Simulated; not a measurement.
Input file for the program:

Input:
```yaml
crystal:
  lattice:
    - [1.6559223941, 0.95604724, 8.2571293286]
    - [-1.6559223941, 0.95604724, 8.2571293286]
    - [0.0, -1.91209448, 8.2571293286]
  atoms:
    - { symbol: Al, position: [0.8699721128, 0.8699721128, 0.8699721128] }
    - { symbol: Al, position: [0.1300278872, 0.1300278872, 0.1300278872] }
    - { symbol: Al, position: [0.7064621043, 0.7064621043, 0.7064621043] }
    - { symbol: Al, position: [0.2935378957, 0.2935378957, 0.2935378957] }
    - { symbol: C, position: [0.7833243298, 0.7833243298, 0.7833243298] }
    - { symbol: C, position: [0.2166756702, 0.2166756702, 0.2166756702] }
    - { symbol: C, position: [0.0, 0.0, 0.0] }
kpoints:
  mp_grid: { grid: [10, 10, 10] }
basis: { xc_grid: 2 }
hamiltonian:
  xc: lda
  pseudopotentials: { kind: paw }
scf:
  occupations: { method: gaussian, width: 0.01 }
relax:
  f_tol: 0.002
  max_steps: 60
  cell: { stress_tol: 0.03 }
output: { eigenvalues: true }
```

Output (shortened):

```
basis.fft_grid_basis auto: the FFT boxes are laid along the combinations [[1, 0, -1], [0, 1, -1], [0, 0, 1]] of the cell's own vectors, 3.312, 3.312 and 8.476 …
Pseudopotential: Al, paw, valence charge 3
Pseudopotential: C, paw, valence charge 4
Functional definition: SPW92
Crystal: 7 atoms, lattice volume = 78.433 Å³
Basis set: ecut = 420 eV, 1563 PW (Γ), FFT grids on a1−a3, a2−a3, a3, exchange–correlation on 48×48×120 points (8 copies of the dense FFT grid, shifted against one another)
Bands: 19, of which v1, the nominal top of the filled ones, is band 12 counted from 1 (11 counted from 0)
Symmetry: 12 space group operations
Space group: R-3m (ITA 166), of the structure as read, at distance tolerance 4.3e-5 Å
k-points: 116 of 1000
SCF iter   1: F=—  HF=-2781.449836 eV  |F-HF|=—  |Δ(HF+E_count)|=         —  Δρ=5.34e-3  dr2=2.35e-2  ethr=1.77e-3  ⟨swp⟩=6.5  Hψ=13230  notcnv=0
preconditioner: auto → none
SCF iter   2: F=—  HF=-2781.442535 eV  |F-HF|=—  |Δ(HF+E_count)|=   7.30e-3  Δρ=2.15e-3  dr2=2.35e-3  ethr=9.81e-5  ⟨swp⟩=3.0  Hψ=4740  notcnv=0  defer=244
SCF iter   3: F=—  HF=-2781.441784 eV  |F-HF|=—  |Δ(HF+E_count)|=   7.50e-4  Δρ=4.74e-4  dr2=1.19e-4  ethr=9.80e-6  ⟨swp⟩=3.0  Hψ=3718  notcnv=0  defer=244
SCF iter   4: F=—  HF=-2781.441756 eV  |F-HF|=—  |Δ(HF+E_count)|=   2.82e-5  Δρ=7.43e-5  dr2=1.28e-5  ethr=4.98e-7  ⟨swp⟩=2.6  Hψ=3070  notcnv=0  defer=244
SCF iter   5: F=—  HF=-2781.441754 eV  |F-HF|=—  |Δ(HF+E_count)|=   2.19e-6  Δρ=2.21e-5  dr2=1.09e-6  ethr=5.34e-8  ⟨swp⟩=2.0  Hψ=2923  notcnv=0  defer=244
SCF iter   6: F=-2781.441754 eV  HF=-2781.441754 eV  |F-HF|=1.31e-8  |Δ(HF+E_count)|=   1.92e-7  Δρ=6.78e-6  dr2=3.55e-8  ethr=4.17e-10  ⟨swp⟩=9.3  Hψ=10264  notcnv=0
SCF 1 converged in 6 iterations: F = -2781.441754 eV  dr2 = 3.55e-8
relax step   1: F+E_penalty+E_count = -2781.44175387 eV  Δ(F+E_penalty+E_count) = +0.000e0 eV  max|allowed force component| = 1.140e-3 eV/Å  Δτ_max = 0.0000 Å  P = +0.002 GPa  Ω = 78.433 Å³  (6 SCF iters, dr2 threshold 1.00e-7 eV, accepted)
Crystal: 7 atoms, lattice volume = 78.433 Å³
iter 1 solved again at ethr=8.83e-8 eV; its pass at ethr=3.10e-3 eV (dr2=2.12e-5 eV) is discarded
SCF iter   1: F=—  HF=-2781.441755 eV  |F-HF|=—  |Δ(HF+E_count)|=         —  Δρ=6.77e-6  dr2=3.57e-8  ethr=8.83e-8  ⟨swp⟩=3.1  Hψ=20275  notcnv=0
preconditioner: auto → none
SCF iter   2: F=—  HF=-2781.441754 eV  |F-HF|=—  |Δ(HF+E_count)|=   7.33e-7  Δρ=3.41e-6  dr2=5.50e-9  ethr=1.49e-10  ⟨swp⟩=2.3  Hψ=3143  notcnv=0
SCF iter   3: F=—  HF=-2781.441754 eV  |F-HF|=—  |Δ(HF+E_count)|=  9.66e-10  Δρ=1.43e-6  dr2=1.62e-9  ethr=2.29e-11  ⟨swp⟩=2.1  Hψ=3113  notcnv=0
iter 4 did not close the SCF: its close was put off for the readings that it lacked (scf_convergence_deferred on its scf_iter line)
SCF iter   4: F=-2781.441754 eV  HF=-2781.441754 eV  |F-HF|=1.36e-12  |Δ(HF+E_count)|=  1.17e-10  Δρ=1.04e-7  dr2=5.94e-12  ethr=6.77e-12  ⟨swp⟩=2.4  Hψ=2892  notcnv=0
iter 5 did not close the SCF: its close was put off for the readings that it lacked (scf_convergence_deferred on its scf_iter line)
SCF iter   5: F=-2781.441754 eV  HF=-2781.441754 eV  |F-HF|=4.55e-13  |Δ(HF+E_count)|=  1.82e-12  Δρ=1.77e-8  dr2=2.14e-13  ethr=1.00e-12  ⟨swp⟩=1.0  Hψ=2204  notcnv=0
iter 6 did not close the SCF: its close was put off for the readings that it lacked (scf_convergence_deferred on its scf_iter line)
SCF iter   6: F=-2781.441754 eV  HF=-2781.441754 eV  |F-HF|=0.00e0  |Δ(HF+E_count)|=  4.55e-13  Δρ=2.84e-9  dr2=6.85e-15  ethr=1.00e-12  ⟨swp⟩=1.0  Hψ=2204  notcnv=0
iter 7 did not close the SCF: its close was put off for the readings that it lacked (scf_convergence_deferred on its scf_iter line)
SCF iter   7: F=-2781.441754 eV  HF=-2781.441754 eV  |F-HF|=0.00e0  |Δ(HF+E_count)|=  4.55e-13  Δρ=7.72e-10  dr2=3.38e-16  ethr=1.00e-12  ⟨swp⟩=1.0  Hψ=2204  notcnv=0
SCF iter   8: F=-2781.441754 eV  HF=-2781.441754 eV  |F-HF|=9.09e-13  |Δ(HF+E_count)|=  4.55e-13  Δρ=1.76e-10  dr2=2.97e-17  ethr=1.00e-12  ⟨swp⟩=2.0  Hψ=5834  notcnv=0
SCF 2 converged in 8 iterations: F = -2781.441754 eV  dr2 = 2.97e-17
relax step   2: F+E_penalty+E_count = -2781.44175388 eV  Δ(F+E_penalty+E_count) = -1.499e-8 eV  max|allowed force component| = 1.060e-3 eV/Å  Δτ_max = 0.0000 Å  P = +0.002 GPa  Ω = 78.433 Å³  stress off target by 3.51e-3 GPa  SCF on the basis re-selected at …
basis re-selected at this cell: Δ(F+E_penalty+E_count) = -1.499e-8 eV, ΔP =  0.000 GPa vs the last step
the relaxation is at rest under the 12 symmetry operations that the run kept from its start: a minimum is not shown …
SCF converged after 8 iterations
Stability not checked: this state was not tested for a lower state beside it, because too few of the mixer's solves of this state at the end of the SCF gave a …
Free energy (F): -2781.441754 eV
Harris-Foulkes:  -2781.441754 eV  (|F-HF|=9.09e-13)
Internal energy: -2781.441754 eV  (E = F + TS)
E sigma→0 (E₀):  -2781.441754 eV
Fermi energy:    8.825822 eV
--- Per-component energies (eV) ---
  E_band       = 70.057479
  E_kinetic    = 374.761715
  E_local      = -324.448822  (includes V_loc(G=0)·N_el)
  E_nonlocal   = 126.326466
  E_hartree    = 117.576283
  E_xc         = -306.634515
  E_vxc        = -303.039664  (∫ρ·V_xc dr)
  E_paw        = -2048.883841  (= ΣΔE_a)
  E_vpaw       = -38.694793  (= ΣTr[D̂ρ^β])
  E_aug_tail   = 0.000010  (compensation charges beyond the density's cutoff)
  E_ewald      = -720.550414
  E_core_change = 0.411364  (= ΣΔE_core)
  E_smearing   =  0.000000  (= −TS)
  E_closure    =  0.000000  (closes the sum)
  Σ components = -2781.441754   (vs F -2781.441754, Δ=0.00e0)
  [band-id]    e_kinetic+e_local+e_nonlocal+2·e_hartree+e_vxc+e_vpaw+e_augmentation_tail = 70.057479   (vs E_band 70.057479, Δ=-8.76e-8)
--- Forces (eV/Å), atoms counted from 1 ---
  atom   1  Al     0.00000000     0.00000000     0.00012247
  atom   2  Al     0.00000000     0.00000000    -0.00012247
  atom   3  Al     0.00000000     0.00000000     0.00106009
  atom   4  Al     0.00000000     0.00000000    -0.00106009
  atom   5  C      0.00000000     0.00000000    -0.00060168
  atom   6  C      0.00000000     0.00000000     0.00060168
  atom   7  C      0.00000000     0.00000000     0.00000000
  max |Σ_I F_I| component: 9.25e-18 eV/Å
--- Stress (GPa, compression-positive) ---
        0.000859       0.000000       0.000000
        0.000000       0.000859       0.000000
        0.000000       0.000000       0.003510
  P = ⅓ Tr σ = 0.0017 GPa (0.017 kbar)
--- Band table (eV; the first three rows and the last of 116) ---
  k-point 0: bands = ["-5.5616", "-4.3246", "-3.1362", "2.4452", "2.7944", "6.8957", "6.8957", "7.3672", "7.3672", "7.8039", "8.1687", "8.1687", "11.4593", "12.4267", "13.7777", "13.7777", "13.8329", "15.4076", "16.0373"]
  k-point 1: bands = ["-5.4130", "-4.1962", "-3.0068", "2.4728", "2.9665", "6.0921", "6.6735", "6.7593", "7.1880", "7.5748", "7.8028", "8.1249", "11.9230", "12.7395", "13.2794", "14.2241", "14.3159", "14.8751", "15.2997"]
  k-point 2: bands = ["-4.9752", "-3.8207", "-2.6419", "2.6048", "3.2648", "4.5087", "5.6270", "6.1974", "6.3762", "6.7841", "7.5658", "7.9637", "11.5483", "12.8783", "13.0710", "14.0878", "14.3566", "15.2062", "15.2473"]
  k-point 115: bands = ["-5.3310", "-4.8929", "-2.4964", "0.8482", "5.4981", "5.9417", "6.8587", "6.8587", "7.4556", "7.4556", "8.1099", "8.1099", "11.6736", "13.2081", "13.8864", "13.8864", "13.8900", "14.9059", "15.7715"]
--- Relaxed structure (1 steps of the walk, 1 accepted, 1 SCFs on fresh bases) ---
  F+E_penalty+E_count = -2781.44175388 eV   max|allowed force component| = 1.060e-3 eV/Å   (the final SCF, on the basis selected at the relaxed cell)
  cell:  # Å, volume = 78.4332 Å³
    - [1.6559223941079984, 0.9560472399953822, 8.2571293286]
    - [-1.6559223941079984, 0.9560472399953822, 8.2571293286]
    - [0.0, -1.9120944799907644, 8.2571293286]
  atoms:
    - { symbol: Al, position: [0.8699721128, 0.8699721128, 0.8699721128] }
    - { symbol: Al, position: [0.13002788720000003, 0.13002788720000003, 0.13002788720000003] }
    - { symbol: Al, position: [0.7064621043, 0.7064621043, 0.7064621043] }
    - { symbol: Al, position: [0.2935378957, 0.2935378957, 0.2935378957] }
    - { symbol: C, position: [0.7833243297999999, 0.7833243297999999, 0.7833243297999999] }
    - { symbol: C, position: [0.2166756702, 0.2166756702, 0.2166756702] }
    - { symbol: C, position: [0.0, 0.0, 0.0] }
```

Cost: around 19 core-seconds (rough) on shared cores.

The workflow started from a Materials Project entry (that database holds measured and hypothetical structures alike); the Crystallography Open Database files this formula in space group No. 166, but the cells were not matched. Its standing as an ambient phase is unchecked. The LDA relaxation kept the symmetry of its start; whether a distortion lowers the energy is not shown.

Potentials: the later of the program's two PAW sets.

The program is a plane-wave DFT code.
